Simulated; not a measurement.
The cell whose phonons are given is a generated cell of NbP: the first start was made by placing the elements on the sites of a structure type, and the end was not matched to a known phase here, so it may be hypothetical.

Phonons of a relaxed structure of NbP by density-functional perturbation theory (low response-accuracy setting, no LO–TO term) at Γ and zone-boundary points with q components 0 or ½ of the primitive reciprocal vectors. All values below come from PBEsol (plane waves to 420 eV, PAW, scalar-relativistic). Γ-centred k-mesh 12×12×12, Fermi–Dirac smearing 0.05 eV. The values are rounded to 5 cm⁻¹; in metals and narrow-gap cells they move by 10 % and more with mesh and smearing.

```yaml
crystal:
  lattice:
    - [5.23189, 3.02063, 1.10818]
    - [-5.23189, 3.02063, 1.10818]
    - [0.00000, -6.04126, 1.10818]
  atoms:
    - { symbol: P, position: [0.30177, 0.00205, 0.00205] }
    - { symbol: P, position: [0.00205, 0.30177, 0.00205] }
    - { symbol: P, position: [0.00205, 0.00205, 0.30177] }
    - { symbol: Nb, position: [0.39612, 0.70561, 0.70561] }
    - { symbol: Nb, position: [0.70561, 0.39612, 0.70561] }
    - { symbol: Nb, position: [0.70561, 0.70561, 0.39612] }
```

Space group R3m (No. 160), AFLOW prototype AB_hR6_160_b_b (B13, as in NiS).

```csv
q,wavenumbers (cm⁻¹; i marks imaginary)
Γ,"0 (×3), 115, 140 (×2), 150, 215 (×2), 320 (×2), 330, 365, 375 (×2), 390 (×2), 420"
"L (½, 0, 0)","85, 110 (×2), 120, 125, 165 (×2), 180, 210, 320, 340 (×2), 360, 370 (×2), 415, 420, 435"
"F (½, ½, 0)","50i, 40, 80, 100, 145, 155, 165, 180, 205, 310, 320, 340, 365, 380 (×2), 400, 410, 415"
"T (½, ½, ½)","80 (×2), 130 (×2), 140, 170 (×2), 175, 185, 340, 345, 350 (×2), 370 (×2), 410 (×2), 430"
```

Weak imaginary modes at F (½, ½, 0) (50i cm⁻¹); so soft a mode may come from the coarse k-mesh, and no lower structure confirms it here.

No spin polarisation in the result.
